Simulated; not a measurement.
Simulated powder pattern, Mo Kα, λ = 0.71073 Å (kinematic, ideal powder, no thermal factors, no anomalous dispersion; the 30 strongest lines at most, above 1 %, up to 2θ = 45°):

| 2θ (°) | d (Å) | I/Imax (%) |
|---|---|---|
| 6.37 | 6.399 | 6.1 |
| 12.19 | 3.346 | 36 |
| 12.74 | 3.203 | 100 |
| 12.75 | 3.199 | 36 |
| 16.06 | 2.545 | 5.1 |
| 19.17 | 2.134 | 14 |
| 20.87 | 1.962 | 54 |
| 20.89 | 1.960 | 54 |
| 24.24 | 1.693 | 6.2 |
| 24.53 | 1.673 | 17 |
| 24.53 | 1.673 | 36 |
| 24.55 | 1.671 | 15 |
| 28.49 | 1.444 | 4.3 |
| 28.49 | 1.444 | 6.5 |
| 29.70 | 1.387 | 19 |
| 32.20 | 1.282 | 5.0 |
| 32.42 | 1.273 | 14 |
| 32.44 | 1.272 | 6.5 |
| 32.46 | 1.272 | 8.0 |
| 35.58 | 1.163 | 4.0 |
| 36.57 | 1.133 | 9.5 |
| 36.58 | 1.132 | 19 |
| 36.61 | 1.131 | 9.3 |
| 38.88 | 1.068 | 8.0 |
| 38.89 | 1.068 | 6.9 |
| 38.91 | 1.067 | 4.2 |
| 42.48 | 0.981 | 5.5 |
| 42.52 | 0.980 | 5.4 |
| 44.53 | 0.938 | 9.3 |
| 44.56 | 0.937 | 5.1 |

The pattern belongs to a structure relaxed with plane-wave PAW r²SCAN.

Question: Pick the material that matches.
(A) Si, Ia-3 (Si on 16c)
(B) Si2W, MoSi2 or CaC2 type
(C) SiGe, R-3m (Si on 6c, Ge on 6c)
(D) TiSi2, Cmcm (Ti on 4c, Si on 4c, Si on 4c)

Answer: C, SiGe, R-3m (Si on 6c, Ge on 6c)

Question: Give the lattice parameters.

Answer: a = 3.924 Å, c = 19.197 Å.

The start of the workflow was typed in or built on a structure type; neither database checked (COD, Materials Project) lists it. Whether it is the stable phase at ambient conditions was not checked. The r²SCAN relaxation kept the symmetry of its start; whether a distortion lowers the energy is not shown.

Potentials: the earlier of the program's two PAW sets.
